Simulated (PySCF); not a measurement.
A molecule has these computed properties:

- mean static polarisability (B3LYP/def2-TZVPD, PySCF; gas phase, geometry PBE0-D3(BJ)/def2-TZVP) = 63.5 bohr³
- dipole moment (B3LYP/def2-TZVPD, PySCF; gas phase, geometry PBE0-D3(BJ)/def2-TZVP) = 3.31 D
- orbital gap (B3LYP/def2-TZVPD, PySCF; gas phase, geometry PBE0-D3(BJ)/def2-TZVP) = 5.50 eV
- mean static polarisability (r2SCAN/def2-TZVPD, PySCF; gas phase, geometry PBE0-D3(BJ)/def2-TZVP) = 63.0 bohr³
- highest occupied level (B3LYP/def2-TZVPD, PySCF; gas phase, geometry PBE0-D3(BJ)/def2-TZVP) = -7.67 eV
- highest occupied level (r2SCAN/def2-TZVPD, PySCF; gas phase, geometry PBE0-D3(BJ)/def2-TZVP) = -7.00 eV
- dipole moment (r2SCAN/def2-TZVPD, PySCF; gas phase, geometry PBE0-D3(BJ)/def2-TZVP) = 3.25 D
- orbital gap (r2SCAN/def2-TZVPD, PySCF; gas phase, geometry PBE0-D3(BJ)/def2-TZVP) = 4.57 eV

Question: Which substance is it?
(A) BiF2 (SMILES [F][Bi][F], multiplicity 2)
(B) C2H6Bi+ (SMILES [CH3][Bi+][CH3])
(C) H2BiCl (SMILES [Cl][BiH2])
(D) BrCl (SMILES ClBr)

Answer: C, H2BiCl (SMILES [Cl][BiH2]). The others differ: BiF2 (SMILES [F][Bi][F], multiplicity 2) has mean static polarisability 43.5 bohr³ (B3LYP/def2-TZVPD, PySCF; gas phase, geometry B3LYP-D3(BJ)/def2-TZVP) and mean static polarisability 43.8 bohr³ (r2SCAN/def2-TZVPD, PySCF; gas phase, geometry B3LYP-D3(BJ)/def2-TZVP); BrCl (SMILES ClBr) has dipole moment 0.46 D (r2SCAN/def2-TZVPD, PySCF; gas phase, geometry B3LYP-D3(BJ)/def2-TZVP) and mean static polarisability 37.9 bohr³ (r2SCAN/def2-TZVPD, PySCF; gas phase, geometry B3LYP-D3(BJ)/def2-TZVP); C2H6Bi+ (SMILES [CH3][Bi+][CH3]) has orbital gap 2.20 eV (r2SCAN/def2-TZVPD, PySCF; gas phase, geometry PBE0-D3(BJ)/def2-SVP) and highest occupied level -12.14 eV (r2SCAN/def2-TZVPD, PySCF; gas phase, geometry PBE0-D3(BJ)/def2-SVP).
